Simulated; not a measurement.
### Question
Net moment from PBEsol minus that from r²SCAN (μB/atom), each on its own relaxed cell (plane waves, PAW; no spin–orbit coupling, no Hubbard U), over 38 phases of the class «magnetic crystals»: what sign and size do you expect?

### Answer
Mean -0.25 μB/atom, median -0.16 μB/atom, mean absolute 0.25 μB/atom; eight in ten lie between -0.54 and -0.01 μB/atom, and 0 % are above zero.

Some cases that may be named, with their rank among the 38 from the lowest: V, diamond -1.34 μB/atom (rank 1); Mn3ZnN, anti-perovskite -1.28 μB/atom (rank 2); FePt, L1₀ or tetragonal B2 -0.17 μB/atom (rank 19); Ca2RuO4, Cmce (Ca on 8d, Ru on 4a, O on 8d, O on 8f) -0.14 μB/atom (rank 20); CrO2, rutile 0.00 μB/atom (rank 37); NiCl2, R-3m (Ni on 3a, Cl on 6c) 0.00 μB/atom (rank 37).

The phases are those computed here, hypothetical ones among them, not a balanced benchmark, and neither functional is the truth. Pairs that end in unlike spin orders or unlike cell shapes (c/a over 6 % apart, 30 % for weakly bound crystals), magnets with 4f shells, solids of gases and phases set aside for tests are left out. Pairs of a low-moment and a high-moment state of the same spin order are kept: Mn3ZnN has about 1.3 μB per Mn with PBEsol and 3.6 μB with r²SCAN, on a much larger cell.

The moments are those of the spin orders computed, without U. 3 are weakly bound layers, chains or molecules.

Spin orders computed, not proven ground states: V, diamond with PBEsol ferromagnetic; V, diamond with r²SCAN ferromagnetic; Mn3ZnN, anti-perovskite with PBEsol ferromagnetic; Mn3ZnN, anti-perovskite with r²SCAN ferromagnetic; Ca2RuO4, Cmce (Ca on 8d, Ru on 4a, O on 8d, O on 8f) with PBEsol ferromagnetic; Ca2RuO4, Cmce (Ca on 8d, Ru on 4a, O on 8d, O on 8f) with r²SCAN ferromagnetic; FePt, L1₀ or tetragonal B2 with PBEsol ferromagnetic; FePt, L1₀ or tetragonal B2 with r²SCAN ferromagnetic; CrO2, rutile with PBEsol ferromagnetic; CrO2, rutile with r²SCAN ferromagnetic; NiCl2, R-3m (Ni on 3a, Cl on 6c) with PBEsol ferromagnetic; NiCl2, R-3m (Ni on 3a, Cl on 6c) with r²SCAN ferromagnetic. Typed or built starts, not in the databases checked: V, diamond. Not the usual ambient phase: V, diamond. Standing as an ambient phase not checked: Mn3ZnN, anti-perovskite; Ca2RuO4, Cmce (Ca on 8d, Ru on 4a, O on 8d, O on 8f); NiCl2, R-3m (Ni on 3a, Cl on 6c). Weakly bound layers, chains or molecules computed without a dispersion correction, so cells and soft constants are ill determined: NiCl2, R-3m (Ni on 3a, Cl on 6c) with PBEsol; NiCl2, R-3m (Ni on 3a, Cl on 6c) with r²SCAN. All cells were relaxed under the symmetry of their starts (and spin orders); stability against distortions was not tested throughout. No Hubbard U is applied. Spin–orbit coupling is left out wherever it is not named.

Potentials: the later of the program's two PAW sets.

The program is a plane-wave DFT code.
